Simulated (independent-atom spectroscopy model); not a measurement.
Simulated ion backscattering from a thin film (Rutherford cross sections with L'Ecuyer screening, mean atomic weights, no energy loss or resonances); ideal resolution, and atoms about as light as the ion give no peak. Conditions: 2 MeV ⁴He ions, scattering angle 165°.

Q: Which composition gives this spectrum?

| energy (keV) | relative intensity |
| --- | --- |
| 1716 | 42.2 |
| 1744 | 100.0 |
| 1809 | 85.1 |

In this model the signal per atom, relative to the largest, is 0.496 for the peak at 1716, 0.588 for the peak at 1744, 1.00 for the peak at 1809.

A. GdInRh
B. GdIn₂Rh
C. Gd₂In₂Rh
D. GdIn₅Rh

A: B. Assignments: 1716 Rh, 1744 In, 1809 Gd. Intensity over signal per atom gives Rh 42.2/0.496 ≈ 85, In 100.0/0.588 ≈ 170, Gd 85.1/1.00 ≈ 85, in the ratio 1 : 2 : 1.
